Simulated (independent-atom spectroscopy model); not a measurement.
**X-ray reflectivity of Cu / MgO**

Model calculation of the specular X-ray reflectivity by Parratt recursion with Névot-Croce roughness and Henke factors; no beam divergence or background; θ is the grazing angle of incidence, not 2θ. Photon energy 17479.3 eV; layers from the top.

```tsv
layer	density (g/cm³)	thickness (nm)	roughness of its top (nm)
Cu	8.51	2.54	0.27
MgO	3.58	substrate	0.47
```

```
θ (°)  log₁₀ R
  0.1    -0.03
 0.15    -0.65
  0.2    -1.09
 0.25    -1.39
  0.3    -1.64
 0.35    -1.88
  0.4    -2.11
 0.45    -2.35
  0.5    -2.60
 0.55    -2.86
  0.6    -3.13
 0.65    -3.43
  0.7    -3.73
 0.75    -4.03
  0.8    -4.26
 0.85    -4.37
  0.9    -4.39
 0.95    -4.39
    1    -4.40
 1.05    -4.44
  1.1    -4.50
 1.15    -4.59
  1.2    -4.69
 1.25    -4.81
  1.3    -4.95
 1.35    -5.10
  1.4    -5.25
 1.45    -5.40
  1.5    -5.55
 1.55    -5.67
  1.6    -5.78
 1.65    -5.87
  1.7    -5.95
 1.75    -6.03
  1.8    -6.11
 1.85    -6.20
  1.9    -6.29
 1.95    -6.39
    2    -6.49
 2.05    -6.60
  2.1    -6.71
 2.15    -6.82
  2.2    -6.94
 2.25    -7.05
  2.3    -7.16
 2.35    -7.27
  2.4    -7.38
 2.45    -7.48
  2.5    -7.59
 2.55    -7.70
```

The reflectivity stays below one half from 0.15° on. Away from its ends the grid shows no minima deeper than 0.02 in log₁₀ R, and log₁₀ R is -7.7 at 2.55°.
